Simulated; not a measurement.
SrAs$_{2}$O$_{6}$:
```cif
data_As2O6Sr
_chemical_formula_sum 'Sr1 As2 O6'
_space_group_name_H-M_alt 'P-31m'
_space_group_IT_number 162
_space_group_name_Hall '-P 3 2'
_cell_length_a 4.87126
_cell_length_b 4.87126
_cell_length_c 5.46042
_cell_angle_alpha 90.000
_cell_angle_beta 90.000
_cell_angle_gamma 120.000
loop_
_atom_site_label
_atom_site_type_symbol
_atom_site_symmetry_multiplicity
_atom_site_Wyckoff_symbol
_atom_site_fract_x
_atom_site_fract_y
_atom_site_fract_z
_atom_site_occupancy
Sr1 Sr 1 a 0.00000 0.00000 0.00000 1
As1 As 2 d 0.33333 0.66667 0.50000 1
O1 O 6 k 0.38289 0.38289 0.69000 1
```

Relaxed at zero pressure with the unnamed program at the r²SCAN level (PAW).

Q: The volume is lowered by 6 % and shape and atoms relax at that volume. What pressure results, and how do the axes share the change?

A: 8.3 GPa; a -1.2 %, b -1.2 %, c -3.7 %; the energy rises by 18 meV/atom.

Q: The gap sampled on the k-mesh is 4.41 eV before. And after?

A: 4.87 eV.

Q: Give the new structure.

A: 
Space group P-31m (No. 162); a = b = 4.813 Å, c = 5.258 Å, α = β = 90.00°, γ = 120.00°

```tsv
atom	site	symmetry	x	y	z
Sr	1a	-3.m	0.0000	0.0000	0.0000
As	2d	3.2	0.3333	0.6667	0.5000
O	6k	..m	0.3833	0.3833	0.6965
```

The phase is kept; no other phase was compared at this pressure.

The workflow started from a Materials Project entry (that database holds measured and hypothetical structures alike); the Crystallography Open Database copy checked does not list it. Its standing as an ambient phase is unchecked. The r²SCAN relaxation kept the symmetry of its start; its stability against distortions is not shown here. Scalar-relativistic: spin–orbit coupling is off unless named, which matters more the heavier the elements.

Potentials: the later of the program's two PAW sets.
